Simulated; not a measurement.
A starting guess for MnSi:

```xyz
8
Lattice="4.5662 0.0000 0.0000 0.0000 4.5662 0.0000 0.0000 0.0000 4.5662" Properties=species:S:1:pos:R:3 pbc="T T T"
Mn     0.6250     0.6250     0.6250
Mn     1.6581     3.9412     2.9081
Mn     2.9081     1.6581     3.9412
Mn     3.9412     2.9081     1.6581
Si     3.8610     3.8610     3.8610
Si     2.9883     0.7052     1.5779
Si     1.5779     2.9883     0.7052
Si     0.7052     1.5779     2.9883
```
Starting moments (μB, in the order of the atoms Mn Mn Mn Mn Si Si Si Si): 4.0 4.0 4.0 4.0 0.0 0.0 0.0 0.0.

Task: What pressure and largest force component does PBEsol (plane waves, PAW) find here?

Result: -12.8 GPa and 0.12 eV/Å.

Task: Cell and atoms are relaxed under the start's symmetry. What changes?

Result: The volume shrinks by 6.1 % and the energy changes by -31 meV/atom; space group P2_13. Structure at the end of this first relaxation, on a coarse k-mesh:
```xyz
8
Lattice="4.4707 0.0000 0.0000 0.0000 4.4707 0.0000 0.0000 0.0000 4.4707" Properties=species:S:1:pos:R:3 pbc="T T T"
Mn     0.6124     0.6124     0.6124
Mn     1.6229     3.8583     2.8477
Mn     2.8477     1.6229     3.8583
Mn     3.8583     2.8477     1.6229
Si     3.7794     3.7794     3.7794
Si     2.9266     0.6913     1.5440
Si     1.5440     2.9266     0.6913
Si     0.6913     1.5440     2.9266
```

The PBEsol relaxation kept the symmetry of its start. The runs shown start from the moments given; the last run of the workflow is ferromagnetic, chosen from 5 collinear starts compared on coarse meshes (ties went to the first, and starts can fall back to one state), not a proven ground state. Textbook magnetic order: helical.

Potentials: the later of the program's two PAW sets.
